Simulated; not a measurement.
A starting guess for Sc:

```yaml
crystal:
  lattice:
    - [3.31000, 0.00000, 0.00000]
    - [-1.65500, 2.86654, 0.00000]
    - [0.00000, 0.00000, 5.27614]
  atoms:
    - { symbol: Sc, position: [0.33333, 0.66667, 0.75000] }
    - { symbol: Sc, position: [0.66667, 0.33333, 0.25000] }
```

Q: What pressure does r²SCAN+D4 in a plane-wave PAW code find here?

A: -0.6 GPa.

Q: Cell and atoms are relaxed under the start's symmetry. What changes?

A: The volume shrinks by 1.3 % and the energy changes by -2 meV/atom; space group P6_3/mmc. Structure at the end of this first relaxation, on a coarse k-mesh:
```yaml
crystal:
  lattice:
    - [3.32076, 0.00000, 0.00000]
    - [-1.66038, 2.87587, 0.00000]
    - [0.00000, 0.00000, 5.17260]
  atoms:
    - { symbol: Sc, position: [0.33333, 0.66667, 0.75000] }
    - { symbol: Sc, position: [0.66667, 0.33333, 0.25000] }
```

Symmetry was held in the r²SCAN+D4 relaxation. The run is not spin-polarised. The pairwise dispersion correction was not fitted to metals.

Potentials: the earlier of the program's two PAW sets. The files were generated under PBE; for other functionals the program regenerates the frozen cores, and for LDA and PBEsol the local potential too.
